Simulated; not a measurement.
Input:

KLaS2:
```xyz
4
Lattice="2.1497 1.2411 7.3634 -2.1497 1.2411 7.3634 0.0000 -2.4822 7.3634" Properties=species:S:1:pos:R:3 pbc="T T T"
S      0.0000     0.0000     5.2120
S      0.0000     0.0000    16.8781
La     0.0000     0.0000    11.0451
K      0.0000     0.0000     0.0000
```

This is the PBE-relaxed structure. x, y and z are the axes in which the lattice vectors are written.

Task: All from DFT-PBE with PAW potentials, unless another level is named. Give the hole effective mass, band 2 of 2 at the edge.

Result: 0.37 along x, 2.9 along z (mₑ).

Task: And the electron effective mass?

Result: 0.57, 0.57, 2.0 mₑ (principal values).

Task: Next, the valence-band maximum?

Result: at Γ.

Task: And the weight of the valence-edge state by species (Voronoi cells)?

Result: S 88 %, La 10 %.

Task: Predict the conduction-band minimum.

Result: at F (3 equivalent valleys).

Space group R-3m. The workflow started from an entry of the Crystallography Open Database (COD, 300 K). Its standing as an ambient phase is unchecked. Symmetry was held in the PBE relaxation; whether a distortion lowers the energy is not shown. Spin–orbit coupling is left out wherever it is not named.

Potentials: the later of the program's two PAW sets.

Edges and masses are those of Kohn–Sham bands, whose gap is no quasiparticle gap.
